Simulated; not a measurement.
**How far is this Bi₂Se₃ from the hull?**

Level of theory: DFT PBE, scalar-relativistic, plane waves, PAW. All cells share a 420 eV cutoff and Γ-centred k meshes spaced at most about 0.3 Å⁻¹ (about 0.25 or finer for metals, 2π included). No spin polarisation.

The zero of energy is the elements' standard structures at the same level; no fitted shifts are applied.

These are static total energies at zero pressure. Weakly bound directions are ill-defined at this level, which has no dispersion term (R-3m), and this can change margins and order among such cells. These runs have no spin–orbit coupling, which can matter for Bi. The reference form of Se is held partly by dispersion forces, which this level lacks.

The competitors are the elements and 7 reference phases of this chemical system (from databases or known types: Bi2Se, Bi2Se3, Bi3Se4, Bi4Se3, Bi8Se9, BiSe, BiSe2), relaxed at the same level; other known phases may be missing.

The candidate was reached from: random cell.

```xyz
5
Lattice="-2.5780 2.5780 5.8034 2.5780 -2.5780 5.8034 2.5780 2.5780 -5.8034" Properties=species:S:1:pos:R:3 pbc="T T T"
Bi    0.0000    2.5780    2.9017
Bi    2.5780    0.0000    2.9017
Se    0.0000    2.5780    0.0000
Se    2.5780    0.0000    0.0000
Se    0.0000    0.0000    5.8034
```

Question: Where does it stand against these competitors?

Answer: Not the lowest form: another structure of the same formula lies lower. Its formation energy is 0.172 eV/atom. The lowest competing phase at this composition is this:

```json
{"phase": "Bi2Se3", "space group": "R-3m (No. 166)", "source": "Materials Project", "share of atoms": "1.0000", "ΔE_f (eV/atom)": "-0.392"}
```

The candidate lies 0.56 eV/atom above this phase. The candidate matches no cell in the subsets of the Crystallography Open Database and the Materials Project at hand. A phase this far over the hull is unlikely to be made. It holds Se–Se nets (shortest 2.58 Å).
